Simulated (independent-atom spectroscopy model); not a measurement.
**X-ray reflectivity of SiC / InP**

Model calculation of the specular X-ray reflectivity by Parratt recursion with Névot-Croce roughness and Henke factors; no beam divergence or background; θ is the grazing angle of incidence, not 2θ. Photon energy 8047.8 eV; layers from the top.

| layer | density (g/cm³) | thickness (nm) | roughness of its top (nm) |
| --- | --- | --- | --- |
| SiC | 3.03 | 28.6 | 0.6 |
| InP | 4.81 | substrate | 0.7 |

(θ (°), log₁₀ R): (0.080, 0.00), (0.110, -0.01), (0.140, -0.01), (0.170, -0.01), (0.200, -0.02), (0.230, -0.03), (0.260, -0.11), (0.290, -0.44), (0.320, -0.85), (0.350, -2.56), (0.380, -1.49), (0.410, -1.51), (0.440, -2.02), (0.470, -2.76), (0.500, -2.24), (0.530, -2.13), (0.560, -2.39), (0.590, -3.03), (0.620, -3.03), (0.650, -2.68), (0.680, -2.69), (0.710, -3.03), (0.740, -3.60), (0.770, -3.37), (0.800, -3.11), (0.830, -3.16), (0.860, -3.52), (0.890, -4.00), (0.920, -3.72), (0.950, -3.50), (0.980, -3.57), (1.010, -3.92), (1.040, -4.35), (1.070, -4.08), (1.100, -3.87), (1.130, -3.94), (1.160, -4.27), (1.190, -4.67), (1.220, -4.43), (1.250, -4.22)

The reflectivity stays below one half from 0.29° on. Away from its ends the grid shows 7 minima deeper than 0.02 in log₁₀ R, and log₁₀ R is -4.2 at 1.25°.
